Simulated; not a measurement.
Input:

HfB$_{2}$:
Space group I4/mmm (No. 139); a = b = 3.382 Å, c = 6.229 Å, α = β = γ = 90.00°

```tsv
atom	site	symmetry	x	y	z
Hf	2a	4/mmm	0.0000	0.0000	0.0000
B	4e	4mm	0.0000	0.0000	0.3750
```
(The calculation used a cell of 3 atoms; values per cell refer to that cell.)

This is the PBEsol-relaxed structure.

All from the unnamed program at the PBEsol level (PAW), unless another level is named. Predict the density of states at the Fermi level.

0.41 states/eV per atom (mean over ±0.08 eV).

Next, the formation energy from the elements (no fitted shifts)?

0.069 eV/atom.

What about the gap with spin–orbit coupling?

none (metallic).

The cell is a constructed one: a structure type filled with these elements; neither database checked (COD, Materials Project) lists it. COD files the formula under space group No. 191, so this cell is another polymorph or a model. Whether it is the stable phase at ambient conditions was not checked. Symmetry was held in the PBEsol relaxation; of distortions, only those at the zone centre were tested. No spin polarisation was allowed. The references are the lowest solids computed at this level, not always the standard phases. Spin–orbit coupling is left out wherever it is not named.

Potentials: the earlier of the program's two PAW sets. The files were generated under PBE; for other functionals the program regenerates the frozen cores, and for LDA and PBEsol the local potential too.
